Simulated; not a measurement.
Input:

Input:
```yaml
crystal:
  lattice:
    - [3.5333703005, 0.0, 0.0]
    - [-1.7666851503, 3.0599884412, 0.0]
    - [0.0, 0.0, 6.8115638861]
  atoms:
    - { symbol: N, position: [0.3333333333, 0.6666666667, 0.3303079079] }
    - { symbol: N, position: [0.6666666667, 0.3333333333, 0.6696920921] }
    - { symbol: N, position: [0.6666666667, 0.3333333333, 0.8303079079] }
    - { symbol: N, position: [0.3333333333, 0.6666666667, 0.1696920921] }
kpoints:
  mp_grid: { grid: [9, 9, 4] }
basis: { xc_grid: 2 }
hamiltonian:
  xc: lda
  pseudopotentials: { kind: paw }
scf:
  occupations: { method: gaussian, width: 0.01 }
relax:
  f_tol: 0.01
  max_steps: 60
  cell: { stress_tol: 0.015 }
output: { eigenvalues: true }
```

Output (shortened):

```
Pseudopotential: N, paw, valence charge 5
Functional definition: SPW92
Crystal: 4 atoms, lattice volume = 73.647 Å³
Basis set: ecut = 420 eV, 1445 PW (Γ), exchange–correlation on 48×48×96 points (8 copies of the dense FFT grid, shifted against one another)
Bands: 14, of which v1, the nominal top of the filled ones, is band 10 counted from 1 (9 counted from 0)
Symmetry: 24 space group operations
Space group: P63/mmc (ITA 194), of the structure as read, at distance tolerance 4.2e-5 Å
k-points: 36 of 324
SCF 1 converged in 6 iterations: F = -1494.503707 eV  dr2 = 3.07e-9
relax step   1: F+E_penalty+E_count = -1494.50370658 eV  Δ(F+E_penalty+E_count) = +0.000e0 eV  max|allowed force component| = 4.046e-3 eV/Å  Δτ_max = 0.0000 Å  P =  0.000 GPa  Ω = 73.647 Å³  (6 SCF iters, dr2 threshold 1.00e-7 eV, accepted)
Crystal: 4 atoms, lattice volume = 73.608 Å³
SCF 2 converged in 4 iterations: F = -1494.503926 eV  dr2 = 1.16e-10
relax step   2: F+E_penalty+E_count = -1494.50392626 eV  Δ(F+E_penalty+E_count) = -2.197e-4 eV  max|allowed force component| = 6.690e-4 eV/Å  Δτ_max = 0.0003 Å  P = -0.004 GPa  Ω = 73.608 Å³  energy of the carried Pulay correction = +2.069e-4 eV  (4 SCF …
Crystal: 4 atoms, lattice volume = 73.555 Å³
SCF 3 converged in 7 iterations: F = -1494.504255 eV  dr2 = 9.02e-13
relax step   3: F+E_penalty+E_count = -1494.50425458 eV  Δ(F+E_penalty+E_count) = -3.283e-4 eV  max|allowed force component| = 7.815e-4 eV/Å  Δτ_max = 0.0007 Å  P = +0.003 GPa  Ω = 73.555 Å³  energy of the carried Pulay correction = +5.248e-4 eV  (7 SCF iters, accepted)
Crystal: 4 atoms, lattice volume = 73.555 Å³
SCF 4 converged in 4 iterations: F = -1494.503839 eV  dr2 = 1.83e-12
relax step   4: F+E_penalty+E_count = -1494.50383857 eV  Δ(F+E_penalty+E_count) = +4.160e-4 eV  max|allowed force component| = 1.358e-3 eV/Å  Δτ_max = 0.0000 Å  P = -0.007 GPa  Ω = 73.555 Å³  stress off target by 1.93e-2 GPa  SCF on the basis re-selected at …
Crystal: 4 atoms, lattice volume = 73.471 Å³
SCF 5 converged in 5 iterations: F = -1494.504311 eV  dr2 = 1.09e-11
relax step   5: F+E_penalty+E_count = -1494.50431099 eV  Δ(F+E_penalty+E_count) = -4.724e-4 eV  max|allowed force component| = 4.462e-4 eV/Å  Δτ_max = 0.0008 Å  P = +0.000 GPa  Ω = 73.471 Å³  energy of the carried Pulay correction = +4.573e-4 eV  (5 SCF …
Crystal: 4 atoms, lattice volume = 73.471 Å³
SCF 6 converged in 5 iterations: F = -1494.503625 eV  dr2 = 1.57e-13
relax step   6: F+E_penalty+E_count = -1494.50362524 eV  Δ(F+E_penalty+E_count) = +6.858e-4 eV  max|allowed force component| = 1.035e-3 eV/Å  Δτ_max = 0.0000 Å  P = -0.009 GPa  Ω = 73.471 Å³  stress off target by 1.87e-2 GPa  SCF on the basis re-selected at …
Crystal: 4 atoms, lattice volume = 73.381 Å³
Basis set: ecut = 420 eV, 1421 PW (Γ), exchange–correlation on 48×48×96 points (8 copies of the dense FFT grid, shifted against one another)
SCF 7 converged in 4 iterations: F = -1494.504095 eV  dr2 = 5.13e-10
relax step   7: F+E_penalty+E_count = -1494.50409526 eV  Δ(F+E_penalty+E_count) = -4.700e-4 eV  max|allowed force component| = 6.773e-4 eV/Å  Δτ_max = 0.0006 Å  P = +0.001 GPa  Ω = 73.381 Å³  energy of the carried Pulay correction = +4.590e-4 eV  (4 SCF …
Crystal: 4 atoms, lattice volume = 73.381 Å³
SCF 8 converged in 4 iterations: F = -1494.503688 eV  dr2 = 8.74e-13
relax step   8: F+E_penalty+E_count = -1494.50368763 eV  Δ(F+E_penalty+E_count) = +4.076e-4 eV  max|allowed force component| = 7.810e-4 eV/Å  Δτ_max = 0.0000 Å  P = -0.006 GPa  Ω = 73.381 Å³  stress off target by 1.17e-2 GPa  SCF on the basis re-selected at …
SCF converged after 4 iterations
Stability not checked: this state was not tested for a lower state beside it, because too few of the mixer's solves of this state at the end of the SCF gave a …
Free energy (F): -1494.503688 eV
Harris-Foulkes:  -1494.503688 eV  (|F-HF|=0.00e0)
Internal energy: -1494.503688 eV  (E = F + TS)
E sigma→0 (E₀):  -1494.503688 eV
Fermi energy:    -1.077131 eV
--- Per-component energies (eV) ---
  E_band       = -195.444272
  E_kinetic    = 500.103384
  E_local      = -1368.842372  (includes V_loc(G=0)·N_el)
  E_nonlocal   = 198.238220
  E_hartree    = 421.818974
  E_xc         = -225.226321
  E_vxc        = -287.317543  (∫ρ·V_xc dr)
  E_paw        = -472.912345  (= ΣΔE_a)
  E_vpaw       = -81.264262  (= ΣTr[D̂ρ^β])
  E_aug_tail   = 0.000327  (compensation charges beyond the density's cutoff)
  E_ewald      = -548.003732
  E_core_change = 0.320176  (= ΣΔE_core)
  E_smearing   =  0.000000  (= −TS)
  E_closure    = 0.000000  (closes the sum)
  Σ components = -1494.503688   (vs F -1494.503688, Δ=0.00e0)
--- Forces (eV/Å), atoms counted from 1 ---
  atom   1  N      0.00000000     0.00000000     0.00078103
  atom   2  N      0.00000000     0.00000000    -0.00078103
  atom   3  N      0.00000000     0.00000000     0.00078103
  atom   4  N      0.00000000     0.00000000    -0.00078103
  max |Σ_I F_I| component: 2.89e-19 eV/Å
--- Stress (GPa, compression-positive) ---
       -0.011734       0.000000       0.000000
        0.000000      -0.011734       0.000000
        0.000000       0.000000       0.006737
  P = ⅓ Tr σ = -0.0056 GPa (-0.056 kbar)
--- Band table (eV; the first three rows and the last of 36) ---
  k-point 0: bands = ["-22.9557", "-22.8994", "-8.9493", "-7.4167", "-6.2891", "-6.1478", "-6.1478", "-6.0276", "-6.0276", "-4.2810", "3.6191", "3.6191", "4.1366", "4.1366"]
  k-point 1: bands = ["-22.9476", "-22.9080", "-8.8101", "-7.8352", "-6.1308", "-6.1308", "-6.0456", "-6.0456", "-5.8055", "-4.4949", "3.6916", "3.6916", "4.0576", "4.0576"]
  k-point 2: bands = ["-22.9280", "-22.9280", "-8.4130", "-8.4130", "-6.0886", "-6.0886", "-6.0886", "-6.0886", "-5.0653", "-5.0653", "3.8709", "3.8709", "3.8709", "3.8709"]
  k-point 35: bands = ["-22.8254", "-22.8254", "-7.9729", "-7.9729", "-6.7331", "-6.7331", "-6.6185", "-6.6185", "-4.8723", "-4.8723", "2.8977", "2.8977", "3.1294", "3.1294"]
--- Relaxed structure (5 steps of the walk, 5 accepted, 3 SCFs on fresh bases) ---
  F+E_penalty+E_count = -1494.50368763 eV   max|allowed force component| = 7.810e-4 eV/Å   (the final SCF, on the basis selected at the relaxed cell)
  cell:  # Å, volume = 73.3811 Å³
    - [3.5195691940560394, 2.8754748824966575e-11, 0.0]
    - [-1.759784597052922, 3.048036332415276, 0.0]
    - [0.0, 0.0, 6.840288135585245]
  atoms:
    - { symbol: N, position: [0.3333333333333332, 0.6666666666666665, 0.32997231504309577] }
    - { symbol: N, position: [0.6666666666666666, 0.3333333333333333, 0.670027684956904] }
    - { symbol: N, position: [0.6666666666666666, 0.3333333333333333, 0.8299723150430958] }
    - { symbol: N, position: [0.3333333333333332, 0.6666666666666665, 0.17002768495690415] }
```

Cost: around 21 core-seconds (rough) on shared cores.

Space group P6_3/mmc. The first step of the workflow began from a Materials Project structure, measured or hypothetical; the Crystallography Open Database copy checked does not list it. It is not the usual solid phase (space group No. 205). The LDA relaxation kept the symmetry of its start; its stability against distortions is not shown here. The substance is a gas or liquid at ambient conditions. A crystal of weakly bound molecules computed without a dispersion correction: the cell and the soft elastic constants depend strongly on that.

Potentials: the later of the program's two PAW sets.

The program is a plane-wave DFT code.
